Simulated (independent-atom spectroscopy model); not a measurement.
X-ray reflectivity of In₂O₃ / Si

Calculated: specular X-ray reflectivity by Parratt recursion with Névot-Croce roughness and Henke factors; no beam divergence or background; θ is the grazing angle of incidence, not 2θ. Photon energy 17479.3 eV; layers from the top.

```csv
layer,density (g/cm³),thickness (nm),roughness of its top (nm)
In₂O₃,7.04,31.6,0.56
Si,2.33,substrate,0.64
```

(θ (°), log₁₀ R): (0.060, -0.01), (0.070, -0.01), (0.080, -0.01), (0.090, -0.01), (0.100, -0.01), (0.110, -0.02), (0.120, -0.02), (0.130, -0.02), (0.140, -0.03), (0.150, -0.04), (0.160, -0.07), (0.170, -0.29), (0.180, -1.01), (0.190, -0.63), (0.200, -1.02), (0.210, -2.00), (0.220, -1.28), (0.230, -1.16), (0.240, -1.44), (0.250, -2.22), (0.260, -2.15), (0.270, -1.68), (0.280, -1.64), (0.290, -1.89), (0.300, -2.55), (0.310, -2.76), (0.320, -2.19), (0.330, -2.03), (0.340, -2.14), (0.350, -2.55), (0.360, -3.29), (0.370, -2.87), (0.380, -2.48), (0.390, -2.41), (0.400, -2.57), (0.410, -3.03), (0.420, -3.67), (0.430, -3.12), (0.440, -2.80), (0.450, -2.75), (0.460, -2.93), (0.470, -3.38), (0.480, -3.96), (0.490, -3.44), (0.500, -3.12), (0.510, -3.06), (0.520, -3.22), (0.530, -3.64), (0.540, -4.23), (0.550, -3.79), (0.560, -3.44), (0.570, -3.36), (0.580, -3.49), (0.590, -3.86), (0.600, -4.45), (0.610, -4.16), (0.620, -3.77), (0.630, -3.65), (0.640, -3.74), (0.650, -4.05)

The reflectivity stays below one half from 0.18° on. Away from its ends the grid shows 9 minima deeper than 0.02 in log₁₀ R, and log₁₀ R is -4.0 at 0.65°.
